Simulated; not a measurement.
Input file for the program:

Input:
```yaml
crystal:
  lattice:
    - [3.6893898288, 0.0, 0.0]
    - [0.0, 3.3371683749, 0.0]
    - [0.0, 0.0, 7.3827354489]
  atoms:
    - { symbol: Pt, position: [0.25, 0.0, 0.8598795578] }
    - { symbol: Pt, position: [0.75, 0.0, 0.1401204422] }
    - { symbol: Te, position: [0.25, 0.5, 0.2801055157] }
    - { symbol: Te, position: [0.75, 0.5, 0.7198944843] }
kpoints:
  mp_grid: { grid: [11, 12, 6] }
basis: { xc_grid: 2 }
hamiltonian:
  xc: pbesol
  pseudopotentials: { kind: paw }
scf:
  occupations: { method: gaussian, width: 0.05 }
relax:
  f_tol: 0.002
  max_steps: 60
  cell: { stress_tol: 0.008 }
output: { eigenvalues: true }
```

Output (shortened):

```
Pseudopotential: Pt, paw, valence charge 18
Pseudopotential: Te, paw, valence charge 16
Functional definition: PBEsol
Crystal: 4 atoms, lattice volume = 90.897 Å³
Basis set: ecut = 420 eV, 1787 PW (Γ), exchange–correlation on 50×48×100 points (8 copies of the dense FFT grid, shifted against one another)
Bands: 41, of which v1, the nominal top of the filled ones, is band 34 counted from 1 (33 counted from 0)
Symmetry: 8 space group operations
Space group: Pmma (ITA 51), of the structure as read, at distance tolerance 4.5e-5 Å
k-points: 168 of 792
SCF 1 converged in 6 iterations: F = -38570.852415 eV  dr2 = 3.65e-8
relax step   1: F+E_penalty+E_count = -38570.85241484 eV  Δ(F+E_penalty+E_count) = +0.000e0 eV  max|allowed force component| = 1.335e-2 eV/Å  Δτ_max = 0.0000 Å  P = +0.019 GPa  Ω = 90.897 Å³  (6 SCF iters, dr2 threshold 1.00e-7 eV, accepted)
Crystal: 4 atoms, lattice volume = 91.439 Å³
Basis set: ecut = 420 eV, 1779 PW (Γ), exchange–correlation on 50×48×100 points (8 copies of the dense FFT grid, shifted against one another)
SCF 2 converged in 5 iterations: F = -38570.864229 eV  dr2 = 3.33e-7
relax step   2: F+E_penalty+E_count = -38570.86422940 eV  Δ(F+E_penalty+E_count) = -1.181e-2 eV  max|allowed force component| = 5.062e-2 eV/Å  Δτ_max = 0.0035 Å  P = -0.145 GPa  Ω = 91.439 Å³  energy of the carried Pulay correction = -1.509e-4 eV  (5 SCF …
Crystal: 4 atoms, lattice volume = 93.995 Å³
Basis set: ecut = 420 eV, 1813 PW (Γ), exchange–correlation on 50×48×100 points (8 copies of the dense FFT grid, shifted against one another)
SCF 3 converged in 6 iterations: F = -38570.820745 eV  dr2 = 1.06e-7
relax step   3: F+E_penalty+E_count = -38570.82074534 eV  Δ(F+E_penalty+E_count) = +4.348e-2 eV  max|allowed force component| = 4.783e-1 eV/Å  Δτ_max = 0.1295 Å  P = +1.233 GPa  Ω = 93.995 Å³  energy of the carried Pulay correction = -8.513e-4 eV  (6 SCF …
Crystal: 4 atoms, lattice volume = 91.704 Å³
Basis set: ecut = 420 eV, 1771 PW (Γ), exchange–correlation on 50×48×100 points (8 copies of the dense FFT grid, shifted against one another)
SCF 4 converged in 11 iterations: F = -38570.869293 eV  dr2 = 5.94e-14
relax step   4: F+E_penalty+E_count = -38570.86929293 eV  Δ(F+E_penalty+E_count) = -5.064e-3 eV  max|allowed force component| = 2.630e-2 eV/Å  Δτ_max = 0.0094 Å  P = -0.024 GPa  Ω = 91.704 Å³  energy of the carried Pulay correction = -2.245e-4 eV  (11 SCF iters, accepted)
Crystal: 4 atoms, lattice volume = 91.936 Å³
Basis set: ecut = 420 eV, 1783 PW (Γ), exchange–correlation on 50×48×100 points (8 copies of the dense FFT grid, shifted against one another)
SCF 5 converged in 6 iterations: F = -38570.869541 eV  dr2 = 5.05e-9
relax step   5: F+E_penalty+E_count = -38570.86954125 eV  Δ(F+E_penalty+E_count) = -2.483e-4 eV  max|allowed force component| = 3.552e-2 eV/Å  Δτ_max = 0.0109 Å  P = -0.481 GPa  Ω = 91.936 Å³  energy of the carried Pulay correction = -2.888e-4 eV  (6 SCF …
Crystal: 4 atoms, lattice volume = 91.569 Å³
SCF 6 converged in 4 iterations: F = -38570.870629 eV  dr2 = 3.34e-7
relax step   6: F+E_penalty+E_count = -38570.87062853 eV  Δ(F+E_penalty+E_count) = -1.087e-3 eV  max|allowed force component| = 1.949e-2 eV/Å  Δτ_max = 0.0045 Å  P = -0.155 GPa  Ω = 91.569 Å³  energy of the carried Pulay correction = -1.870e-4 eV  (4 SCF …
Crystal: 4 atoms, lattice volume = 91.164 Å³
SCF 7 converged in 5 iterations: F = -38570.871085 eV  dr2 = 2.53e-8
relax step   7: F+E_penalty+E_count = -38570.87108491 eV  Δ(F+E_penalty+E_count) = -4.564e-4 eV  max|allowed force component| = 2.014e-2 eV/Å  Δτ_max = 0.0047 Å  P = +0.025 GPa  Ω = 91.164 Å³  energy of the carried Pulay correction = -7.462e-5 eV  (5 SCF …
Crystal: 4 atoms, lattice volume = 90.971 Å³
SCF 8 converged in 5 iterations: F = -38570.871216 eV  dr2 = 2.73e-9
relax step   8: F+E_penalty+E_count = -38570.87121554 eV  Δ(F+E_penalty+E_count) = -1.306e-4 eV  max|allowed force component| = 4.790e-3 eV/Å  Δτ_max = 0.0049 Å  P = +0.079 GPa  Ω = 90.971 Å³  energy of the carried Pulay correction = -2.068e-5 eV  (5 SCF …
Crystal: 4 atoms, lattice volume = 91.017 Å³
SCF 9 converged in 4 iterations: F = -38570.871221 eV  dr2 = 2.32e-8
relax step   9: F+E_penalty+E_count = -38570.87122146 eV  Δ(F+E_penalty+E_count) = -5.917e-6 eV  max|allowed force component| = 6.601e-3 eV/Å  Δτ_max = 0.0009 Å  P = +0.003 GPa  Ω = 91.017 Å³  energy of the carried Pulay correction = -3.344e-5 eV  (4 SCF …
Crystal: 4 atoms, lattice volume = 91.037 Å³
SCF 10 converged in 5 iterations: F = -38570.871222 eV  dr2 = 1.34e-10
relax step  10: F+E_penalty+E_count = -38570.87122165 eV  Δ(F+E_penalty+E_count) = -1.923e-7 eV  max|allowed force component| = 5.759e-4 eV/Å  Δτ_max = 0.0008 Å  P = +0.003 GPa  Ω = 91.037 Å³  energy of the carried Pulay correction = -3.902e-5 eV  (5 SCF …
Crystal: 4 atoms, lattice volume = 91.037 Å³
SCF 11 converged in 7 iterations: F = -38570.871251 eV  dr2 = 4.25e-13
relax step  11: F+E_penalty+E_count = -38570.87125121 eV  Δ(F+E_penalty+E_count) = -2.956e-5 eV  max|allowed force component| = 5.434e-4 eV/Å  Δτ_max = 0.0000 Å  P = +0.002 GPa  Ω = 91.037 Å³  stress off target by 6.15e-3 GPa  SCF on the basis re-selected at …
SCF converged after 7 iterations
Free energy (F): -38570.871251 eV
Harris-Foulkes:  -38570.871251 eV  (|F-HF|=7.28e-12)
Internal energy: -38570.868868 eV  (E = F + TS)
E sigma→0 (E₀):  -38570.870059 eV
Entropy (-TS):   -0.002383 eV (-0.596 meV/atom)
Fermi energy:    14.587809 eV
--- Per-component energies (eV) ---
  E_band       = -933.193308
  E_kinetic    = 1643.045310
  E_local      = -7051.916204  (includes V_loc(G=0)·N_el)
  E_nonlocal   = -208.005620
  E_hartree    = 3422.032553
  E_xc         = -768.608615
  E_vxc        = -814.720001  (∫ρ·V_xc dr)
  E_paw        = -27804.067368  (= ΣΔE_a)
  E_vpaw       = -1345.661978  (= ΣTr[D̂ρ^β])
  E_aug_tail   = 0.000033  (compensation charges beyond the density's cutoff)
  E_ewald      = -7804.672548
  E_core_change = 1.323593  (= ΣΔE_core)
  E_smearing   = -0.002383  (= −TS)
  E_closure    = 0.000000  (closes the sum)
  Σ components = -38570.871251   (vs F -38570.871251, Δ=0.00e0)
--- Forces (eV/Å), atoms counted from 1 ---
  atom   1  Pt     0.00000000     0.00000000     0.00025357
  atom   2  Pt     0.00000000     0.00000000    -0.00025357
  atom   3  Te     0.00000000     0.00000000     0.00054335
  atom   4  Te     0.00000000     0.00000000    -0.00054335
  max |Σ_I F_I| component: 0.00e0 eV/Å
--- Stress (GPa, compression-positive) ---
        0.006146       0.000000       0.000000
        0.000000       0.004825       0.000000
        0.000000       0.000000      -0.005990
  P = ⅓ Tr σ = 0.0017 GPa (0.017 kbar)
--- Band table (eV; the first three rows and the last of 168) ---
  k-point 0: bands = ["-83.8520", "-83.8396", "-38.2448", "-38.1450", "-38.0999", "-38.0755", "-37.9756", "-37.8321", "-23.0132", "-23.0125", "-22.9994", "-22.9989", "-22.9523", "-22.9505", "-22.9429", "-22.9372", "-22.9362", "-22.9336", "0.7799", "1.6461", …
  k-point 1: bands = ["-83.8520", "-83.8396", "-38.2448", "-38.1450", "-38.0999", "-38.0755", "-37.9756", "-37.8321", "-23.0132", "-23.0125", "-22.9994", "-22.9989", "-22.9523", "-22.9505", "-22.9428", "-22.9373", "-22.9361", "-22.9336", "0.8282", "1.5750", …
  k-point 2: bands = ["-83.8520", "-83.8396", "-38.2448", "-38.1450", "-38.0999", "-38.0755", "-37.9755", "-37.8321", "-23.0132", "-23.0125", "-22.9993", "-22.9989", "-22.9523", "-22.9505", "-22.9426", "-22.9374", "-22.9360", "-22.9337", "0.9656", "1.3930", …
  k-point 167: bands = ["-83.8462", "-83.8445", "-38.2272", "-38.2147", "-38.1051", "-38.1015", "-37.8950", "-37.8763", "-23.0068", "-23.0067", "-22.9828", "-22.9827", "-22.9564", "-22.9562", "-22.9439", "-22.9431", "-22.9249", "-22.9246", "3.0893", "3.1538", …
--- Relaxed structure (10 steps of the walk, 9 accepted, 1 SCFs on fresh bases) ---
  F+E_penalty+E_count = -38570.87125121 eV   max|allowed force component| = 5.434e-4 eV/Å   (the final SCF, on the basis selected at the relaxed cell)
  cell:  # Å, volume = 91.0368 Å³
    - [3.6010115971049332, 0.0, 0.0]
    - [0.0, 3.493749140762269, 0.0]
    - [0.0, 0.0, 7.236037439082912]
  atoms:
    - { symbol: Pt, position: [0.24999999999999997, 0.0, 0.8561895011346579] }
    - { symbol: Pt, position: [0.75, 0.0, 0.1438104988653419] }
    - { symbol: Te, position: [0.24999999999999997, 0.49999999999999994, 0.27875265893979373] }
    - { symbol: Te, position: [0.75, 0.49999999999999994, 0.7212473410602062] }
```

Cost: around 4 core-minutes (rough) on shared cores.

The start of the workflow was typed in or built on a structure type; neither database checked (COD, Materials Project) lists it. COD files the formula under space group No. 166, 194. Its standing as an ambient phase is unchecked. The cell was relaxed with PBEsol under the symmetry of its start; whether a distortion lowers the energy is not shown. No spin polarisation was allowed. Spin–orbit coupling is left out wherever it is not named.

Potentials: the later of the program's two PAW sets.

The program is a plane-wave DFT code.
